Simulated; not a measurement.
The calculation used an electronic-structure code, DFT PBE, scalar-relativistic, plane waves, PAW. Cutoff 420 eV, Γ-centred 14×14×10 mesh (3-atom cell), Gaussian smearing of 0.10 eV, no spin polarisation.

Formation energies are uncorrected and count from the elements' standard states at the same level.

**Question.** Propose a candidate for a tetragonal metal that holds O and 1 more element, with a formation energy near −1.77 eV/atom and a density near 6.91 g/cm³, in a cell of 3 atoms.

**Answer.** Zr2O, space group P4/mmm (No. 123). Zr on its first site has 2 O at 2.36 Å and 12 Zr at 3.18–3.26 Å; around Zr on its second site lie 4 O at 2.25 Å and 12 Zr at 3.18–3.26 Å; around O lie 6 Zr at 2.25–2.36 Å.

```cif
data_structure
_symmetry_space_group_name_H-M 'P4/mmm'
_symmetry_Int_Tables_number 123
_cell_length_a 3.1817
_cell_length_b 3.1817
_cell_length_c 4.7117
_cell_angle_alpha 90.000
_cell_angle_beta 90.000
_cell_angle_gamma 90.000
_cell_volume 47.70
loop_
_atom_site_label
_atom_site_type_symbol
_atom_site_symmetry_multiplicity
_atom_site_Wyckoff_symbol
_atom_site_fract_x
_atom_site_fract_y
_atom_site_fract_z
_atom_site_occupancy
Zr1 Zr 1 b 0.00000 0.00000 0.50000 1
Zr2 Zr 1 c 0.50000 0.50000 0.00000 1
O1 O 1 a 0.00000 0.00000 0.00000 1
```

- Volume per atom: 15.90 Å³
- Density: 6.91 g/cm³
- Formation energy: −1.77 eV/atom
- Gap on the 14×14×10 mesh of the 3-atom cell: 0 eV (a metal)

The structure comes from a generated guess, relaxed at this level; another structure or a mixture of phases may lie lower. The answer needn't be unique; the calculation gave this one.

This cell was reached by moving the atoms of another relaxed cell at random and relaxing again, last within the group found; it had no such test of its own.

Wall times with 3 atoms in the input, where recorded: PBE single point (2 runs), 1.8 to 4.3 s each; PBE cell relaxation (2 runs), 10 to 37 s each. They ran on one thread of Intel Xeon Platinum 8488C (Sapphire Rapids). Launch command: `dft run input.yaml --threads 1 --pin off --max-ram 2560MiB --backend cpu --events-out ev --progress --plain --runs-dir out`. Each time covers all that its run computed. The hosts were shared, so the times are rough. The program was a development build.
